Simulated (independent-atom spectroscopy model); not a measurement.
**X-ray reflectivity of CuO / MgO**

Model calculation of the specular X-ray reflectivity by Parratt recursion with Névot-Croce roughness and Henke factors; no beam divergence or background; θ is the grazing angle of incidence, not 2θ. Photon energy 6930.3 eV; layers from the top.

```
layer  density (g/cm³)  thickness (nm)  roughness of its top (nm)
  CuO             5.83            1.97                        0.6
  MgO             3.58       substrate                       0.13
```

(θ (°), log₁₀ R): (0.100, -0.01), (0.150, -0.01), (0.200, -0.01), (0.250, -0.02), (0.300, -0.04), (0.350, -0.70), (0.400, -1.11), (0.450, -1.38), (0.500, -1.59), (0.550, -1.77), (0.600, -1.92), (0.650, -2.06), (0.700, -2.18), (0.750, -2.29), (0.800, -2.40), (0.850, -2.50), (0.900, -2.60), (0.950, -2.69), (1.000, -2.78), (1.050, -2.87), (1.100, -2.96), (1.150, -3.05), (1.200, -3.14), (1.250, -3.22), (1.300, -3.31), (1.350, -3.40), (1.400, -3.49), (1.450, -3.58), (1.500, -3.67), (1.550, -3.76), (1.600, -3.86), (1.650, -3.95), (1.700, -4.05), (1.750, -4.16), (1.800, -4.26), (1.850, -4.37), (1.900, -4.48), (1.950, -4.60), (2.000, -4.72), (2.050, -4.85), (2.100, -4.99), (2.150, -5.13), (2.200, -5.28), (2.250, -5.43), (2.300, -5.60), (2.350, -5.77), (2.400, -5.93), (2.450, -6.09), (2.500, -6.21), (2.550, -6.28), (2.600, -6.30), (2.650, -6.27), (2.700, -6.23), (2.750, -6.18), (2.800, -6.13), (2.850, -6.09), (2.900, -6.06), (2.950, -6.04), (3.000, -6.02), (3.050, -6.01)

The reflectivity stays below one half from 0.35° on. Away from its ends the grid shows 1 minimum deeper than 0.02 in log₁₀ R, and log₁₀ R is -6.0 at 3.05°.
